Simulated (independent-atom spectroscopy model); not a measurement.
## Angle-resolved photoemission from 2.6 nm InSb on GaAs

Calculated: angle-resolved photoelectron peak ratio of a uniform film on a substrate, with effective attenuation lengths from TPP-2M inelastic mean free paths (nominal band gaps) corrected for elastic scattering by the single-scattering albedo, Dirac-Hartree-Slater cross sections, magic-angle geometry in the dipole approximation. Angles are from the surface normal. Film InSb (5.63 g/cm³) on GaAs (5.32 g/cm³), photon energy 1253.6 eV, peaks Sb 3d5/2 (film) and As 3p3/2 (substrate).

Attenuation lengths: 1.54 nm for the film peak in the film, 2.19 nm for the substrate peak in the film and 1.98 nm in the substrate.

The ratio is R = R∞·[1 − exp(−d/(L_f cos θ))]/exp(−d/(L_s cos θ)), with L_f and L_s the first two lengths and R∞ = 3.306 the ratio of the bulk signals, which holds the third.

| emission angle (°) | film/substrate ratio |
| --- | --- |
| 0 | 8.84 |
| 10 | 9.06 |
| 20 | 9.76 |
| 30 | 11.2 |
| 40 | 13.9 |
| 45 | 16.1 |
| 50 | 19.5 |
| 55 | 24.9 |
